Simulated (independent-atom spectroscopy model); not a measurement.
## X-ray reflectivity of Sc / V / GaN

Calculated: specular X-ray reflectivity by Parratt recursion with Névot-Croce roughness and Henke factors; no beam divergence or background; θ is the grazing angle of incidence, not 2θ. Photon energy 10000 eV; layers from the top.

| layer | density (g/cm³) | thickness (nm) | roughness of its top (nm) |
| --- | --- | --- | --- |
| Sc | 2.76 | 2.43 | 0.25 |
| V | 5.89 | 5.71 | 0.23 |
| GaN | 6.15 | substrate | 0.39 |

| θ (°) | log₁₀ R |
| --- | --- |
| 0.1 | -0.02 |
| 0.15 | -0.03 |
| 0.2 | -0.06 |
| 0.25 | -0.12 |
| 0.3 | -0.95 |
| 0.35 | -1.42 |
| 0.4 | -1.80 |
| 0.45 | -2.18 |
| 0.5 | -2.58 |
| 0.55 | -3.02 |
| 0.6 | -3.52 |
| 0.65 | -4.11 |
| 0.7 | -4.82 |
| 0.75 | -6.07 |
| 0.8 | -5.75 |
| 0.85 | -4.91 |
| 0.9 | -4.50 |
| 0.95 | -4.24 |
| 1 | -4.09 |
| 1.05 | -4.00 |
| 1.1 | -3.97 |
| 1.15 | -3.98 |
| 1.2 | -4.02 |
| 1.25 | -4.07 |
| 1.3 | -4.14 |
| 1.35 | -4.20 |
| 1.4 | -4.24 |
| 1.45 | -4.29 |
| 1.5 | -4.33 |
| 1.55 | -4.39 |
| 1.6 | -4.46 |
| 1.65 | -4.56 |
| 1.7 | -4.68 |
| 1.75 | -4.82 |
| 1.8 | -4.98 |
| 1.85 | -5.15 |
| 1.9 | -5.33 |
| 1.95 | -5.51 |
| 2 | -5.70 |
| 2.05 | -5.93 |
| 2.1 | -6.24 |
| 2.15 | -6.67 |
| 2.2 | -7.21 |
| 2.25 | -7.01 |
| 2.3 | -6.58 |
| 2.35 | -6.31 |
| 2.4 | -6.15 |
| 2.45 | -6.05 |
| 2.5 | -5.99 |
| 2.55 | -5.95 |

The reflectivity stays below one half from 0.3° on. Away from its ends the grid shows 2 minima deeper than 0.02 in log₁₀ R, and log₁₀ R is -6.0 at 2.55°.
